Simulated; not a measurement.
A generated cell, not matched to a known phase here, of MgPdO₃: Pm-3m (No. 221), cP5, cubic perovskite type; a = 3.8608 Å, b = 3.8608 Å, c = 3.8608 Å, α = 90.00°, β = 90.00°, γ = 90.00°; Mg 1a (0.000, 0.000, 0.000); Pd 1b (0.500, 0.500, 0.500); O 3c (0.000, 0.500, 0.500). The numbers are results of PBEsol (plane waves to 420 eV, PAW, scalar-relativistic), not measurements. Element references, the lowest calculated here: Pd (Fm-3m), Mg (P6₃/mmc), O (C2/m, ferromagnetic, forced by one molecule a cell; α-O2 is antiferromagnetic); gases are represented by their molecular solids.

Total energies (eV/atom, σ → 0; comparable only within this code, potentials and settings):

```tsv
phase	E (eV/atom)
MgPdO3 (Pm-3m)	-2099.381
Pd (Fm-3m)	-6906.648
Mg (P6₃/mmc)	-1912.052
O (C2/m)	-558.291
MgO (Fm-3m)	-1237.936
```

Question: What is the formation energy of this Pm-3m form of MgPdO3 from the elements?

Answer: E_f = -2099.381 − [1 × (-1912.052) + 1 × (-6906.648) + 3 × (-558.291)] / 5 = -0.67 eV/atom (-3.3 eV per formula unit).

Question: How does this cell stand against the other phases calculated?

Answer: It lies 0.44 eV/atom above their hull: MgPdO3 → MgO + 2 O + Pd (O C2/m, Pd Fm-3m, MgO Fm-3m) releases that much. A lower structure of this composition may exist.

Hull of the energies calculated here, no anion corrections, zero temperature, no zero-point energy; an uncalculated phase could lie lower. Values are rounded to 0.01 eV/atom. Not shown to be the ambient phase of their composition (a lower form may be missing, and a cell relaxed within its start's symmetry can be a saddle point): MgPdO3 (Pm-3m). The compounds carry no spin polarisation. A magnetic state may lie lower. No Hubbard U is applied.
